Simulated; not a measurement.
## A decomposition energy, worked out: SiW

These are results of an electronic-structure code, DFT PBE, scalar-relativistic, plane waves, PAW, not measurements. All cells share a 420 eV cutoff and Γ-centred k meshes spaced at most about 0.3 Å⁻¹ (about 0.25 or finer for metals, 2π included). No spin polarisation.

Energies over the elements count from the elements' standard structures at the same level, with no fitted energy shifts.

All energies are static (0 K, no zero-point motion). These runs have no spin–orbit coupling, which can matter for W.

A trial structure of SiW (reached from: ordered superstructure of bcc; relaxed: space group Pm-3m (No. 221), a = 3.058 Å) has a formation energy of 0.134 eV/atom. At its composition the lowest mixture among the elements and 1 reference phase computed alike (others may be missing) consists of these:

```csv
phase,source,ΔE_f (eV/atom)
W (solid),element,0.000
Si2W (I4/mmm),Materials Project,-0.339
```

Question: Write the balanced decomposition and find its energy per atom, per formula unit and per mole of formula units.

Answer: Balancing Si and W gives 2 SiW → W + Si2W. The left side holds 4 atoms, and the products take 1/4 (W) and 3/4 (Si2W) of them. The mixture therefore lies at 1/4 × (0.000) + 3/4 × (-0.339) = -0.254 eV/atom. The reaction energy is -0.254 − (0.134) = -0.388 eV/atom. Times 2 atoms that is -0.776 eV per SiW, and times 96.485 it is -75 kJ per mole of SiW. Decomposition is downhill, so the trial structure is unstable against this mixture.
